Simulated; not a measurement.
An input:

Input:
```yaml
crystal:
  lattice:
    - [3.7810693622, 0.0, 0.0]
    - [0.0, 3.7810693622, 0.0]
    - [0.0, 0.0, 3.7810693622]
  atoms:
    - { symbol: Cu, position: [0.0, 0.5, 0.5] }
    - { symbol: Cu, position: [0.5, 0.0, 0.5] }
    - { symbol: Cu, position: [0.5, 0.5, 0.0] }
    - { symbol: Au, position: [0.0, 0.0, 0.0] }
kpoints:
  mp_grid: { grid: [11, 11, 11] }
basis: { xc_grid: 2 }
hamiltonian:
  xc: pbe
  pseudopotentials: { kind: paw }
scf:
  occupations: { method: gaussian, width: 0.1 }
relax:
  f_tol: 0.01
  max_steps: 60
  cell: { stress_tol: 0.015 }
output: { eigenvalues: true }
```

Question: How many symmetry operations and irreducible k-points will the run report?

Answer: 48 operations, 56 of 1331 k-points.

Question: With a cutoff of 420 eV, how many plane waves at Γ?

Answer: 1021.

It took around 29 core-seconds (rough) on shared server cores.

Space group Pm-3m (Cu3Au type). The PBE relaxation kept the symmetry of its start. The run is not spin-polarised. Spin–orbit coupling is left out wherever it is not named.

Potentials: the later of the program's two PAW sets.

The program is a plane-wave DFT code.
